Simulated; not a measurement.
MoPt$_{2}$ (MoSi2 or CaC2 type, I4/mmm), DFT-PBEsol with PAW potentials, all energies at zero smearing, with the estimated change up to a 700 eV cutoff added, with one set of potentials and settings (totals compare only within such a set). Cell of 3 atoms (1 Mo, 2 Pt): -29668.969 eV.

```csv
element,reference phase,E (eV/atom)
Mo,"Im-3m, 1 atoms in the cell",-4897.5018
Pt,"Fm-3m, 1 atoms in the cell",-12385.3838
```

Formation energy per atom, worked out: (-29668.969 − 1×(-4897.5018) − 2×(-12385.3838))/3 = -0.233 eV/atom (-22 kJ per mol of atoms), at 0 K, without zero-point energy or fitted corrections.

A made-up cell: these elements were put on the sites of a structure type; neither database checked (COD, Materials Project) lists it. COD files the formula under space group No. 71, so this cell is another polymorph or a model. Its standing as an ambient phase is unchecked. Symmetry was held in the PBEsol relaxation; of distortions, only those at the zone centre were tested. No spin polarisation was allowed. The references are the lowest solids computed at this level, not always the standard phases. Scalar-relativistic: spin–orbit coupling is off unless named, which matters more the heavier the elements.

Potentials: the earlier of the program's two PAW sets. The files were generated under PBE; for other functionals the program regenerates the frozen cores, and for LDA and PBEsol the local potential too.
